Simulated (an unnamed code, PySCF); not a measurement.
Question: Name substances whose values fall in all of these windows: orbital gap 4.9 to 7.6 eV (PBE/def2-TZVPD, PySCF); atomisation energy 590 to 880 kcal/mol (CCSD(T)/CBS(cc-pVTZ,cc-pVQZ) + [CCSDT(Q) - CCSD(T)]/cc-pVDZ + core + X2C, the unnamed code); highest occupied level -9.1 to -5.8 eV (PBE/def2-TZVPD, PySCF).

Answer: One answer among several that fit: 

```json
[
 {"substance": "H3BO3 (SMILES OB(O)O)", "orbital gap": "6.31 eV", "atomisation energy": "732.1 kcal/mol", "highest occupied level": "-7.57 eV", "conditions": "gas phase, orbital levels at the PBE0-D3(BJ)/def2-SVP geometry of a planar, polar Cs conformer, not the more stable C3h one; electronic, to ground-state atoms. No spin-orbit coupling"},
 {"substance": "C2H4O2 (SMILES COC=O)", "orbital gap": "5.38 eV", "atomisation energy": "787.5 kcal/mol", "highest occupied level": "-6.75 eV", "conditions": "gas phase, orbital levels at the PBE-D3(BJ)/def2-SVP geometry; electronic, to ground-state atoms. No spin-orbit coupling"},
 {"substance": "C3H6 (SMILES C=CC)", "orbital gap": "5.58 eV", "atomisation energy": "862.1 kcal/mol", "highest occupied level": "-6.25 eV", "conditions": "gas phase, orbital levels at the r2SCAN-D4/def2-TZVP geometry, atomisation energy at the B3LYP-D3(BJ)/def2-TZVP one; electronic, to ground-state atoms. No spin-orbit coupling"},
 {"substance": "C2H6O (SMILES CCO)", "orbital gap": "5.84 eV", "atomisation energy": "812.0 kcal/mol", "highest occupied level": "-6.25 eV", "conditions": "gas phase, geometry B3LYP-D3(BJ)/def2-TZVP; electronic, to ground-state atoms. No spin-orbit coupling"},
 {"substance": "C2H6O (SMILES COC)", "orbital gap": "5.67 eV", "atomisation energy": "799.5 kcal/mol", "highest occupied level": "-5.87 eV", "conditions": "gas phase, geometry B3LYP-D3(BJ)/def2-TZVP; electronic, to ground-state atoms. No spin-orbit coupling"}
]
```

Stability and synthesis are not judged here.
